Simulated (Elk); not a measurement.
# Band structure of MnSe

```yaml
crystal:
  lattice:
    - [0.00000, 2.73429, 2.73429]
    - [2.73429, 0.00000, 2.73429]
    - [2.73429, 2.73429, 0.00000]
  atoms:
    - { symbol: Mn, position: [0.00000, 0.00000, 0.00000] }
    - { symbol: Se, position: [0.50000, 0.50000, 0.50000] }
```

Atom numbers follow the list: Mn1, Se2.

The conventional cell has a = 5.469 Å, b = 5.469 Å, c = 5.469 Å, α = 90.00°, β = 90.00°, γ = 90.00°. Around Mn (atom 1) lie 6 Se at 2.73 Å. Se (atom 2) has 6 Mn at 2.73 Å as nearest neighbours.

Structure from Materials Project entry mp-972 (possibly hypothetical), not relaxed further.

Runs of this kind can end on a higher state of the open shell or of the magnetic order, so this needn't be the ground state of the method.

Method: Elk 11.2.3 with local patches, DFT, PBE, all-electron APW+lo, Dirac cores, scalar-relativistic bands.

Sampling and basis: a Γ-centred 10×10×10 k mesh, Fermi–Dirac smearing of 0.0544 eV, R·Kmax = 8 on the mean sphere radius, lmax = 10, spin-polarised from start moments Mn1 up, ending with a cell moment of 4.75 μB; no run of a second program bears this one out, and levels, gaps and moments can depend on Elk's basis and start.

Points in fractions of the reciprocal vectors of this cell: Γ (0, 0, 0), X (0.5, 0, 0.5), U (0.625, 0.25, 0.625), K (0.375, 0.375, 0.75), L (0.5, 0.5, 0.5), W (0.5, 0.25, 0.75). The path joins them by straight lines in the order Γ–X–U–K–Γ–L–W–X; legs that retrace an earlier one aren't tabulated. Energies are in eV from the Fermi level.

Task: List the spin-up levels at Γ between -14 and 8 eV.

Result: -3.45 (×3), -3.37 (×2), -1.42 (×3), 0.97.

Task: List the spin-up levels at X between -14 and 8 eV.

Result: -13.12, -5.53, -3.84, -3.18, -3.13 (×2), -2.96, -2.95, -2.57, 0.24, 5.04.

Task: List the spin-down levels at X between -14 and 8 eV.

Result: -12.93, -5.18, -2.83 (×2), -0.63, 0.65, 1.24, 1.25, 1.28, 1.83, 6.50.

Task: What is the band gap?

Result: none: bands cross the Fermi level, a metal.

Time and hardware: the Elk run behind this (2 atoms in its input) needed 3.3 min on one thread (processor not recorded).
